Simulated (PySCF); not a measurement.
## What different calculations give for C2H6Be (SMILES [CH3][Be][CH3])

| quantity | value | level | conditions |
|---|---|---|---|
| dipole moment | 0.00 D | CAM-B3LYP/def2-TZVPD, PySCF | [1] |
| dipole moment | 0.00 D | PBE/def2-TZVPD, PySCF | [1] |
| dipole moment | 0.00 D | ωB97X/def2-TZVPD, PySCF | [1] |
| highest occupied level | -9.52 eV | CAM-B3LYP/def2-TZVPD, PySCF | [1] |
| highest occupied level | -6.73 eV | PBE/def2-TZVPD, PySCF | [1] |
| highest occupied level | -10.56 eV | ωB97X/def2-TZVPD, PySCF | [1] |
| mean static polarisability | 42.1 bohr³ | CAM-B3LYP/def2-TZVPD, PySCF | [1] |
| mean static polarisability | 44.8 bohr³ | PBE/def2-TZVPD, PySCF | [1] |
| mean static polarisability | 41.9 bohr³ | ωB97X/def2-TZVPD, PySCF | [1] |
| orbital gap | 10.01 eV | CAM-B3LYP/def2-TZVPD, PySCF | [1] |
| orbital gap | 6.18 eV | PBE/def2-TZVPD, PySCF | [1] |
| orbital gap | 12.04 eV | ωB97X/def2-TZVPD, PySCF | [1] |

[1] gas phase, geometry r2SCAN-D4/def2-TZVP.

Read each number with its level of theory.
